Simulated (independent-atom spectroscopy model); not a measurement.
Simulated: refractive index n = 1 − δ + i β from Henke atomic scattering factors, independent atoms; the tables cover 30 eV to 30 keV.

The intended calculation: PrGa₂Ni, density 7.356 g/cm³, photon energy 6930.3 eV.

Question: The run returned δ = 2.601e-06 and β = 2.985e-07. What was wrong with the input?

Answer: The density was typed ten times too small, and δ and β scale with it. The sound input gives δ = 2.601e-05 and β = 2.985e-06. The typed input was:

```yaml
formula: PrGa2Ni
density: 0.7356   # g/cm3
photon_energy: 6930.3   # eV
```
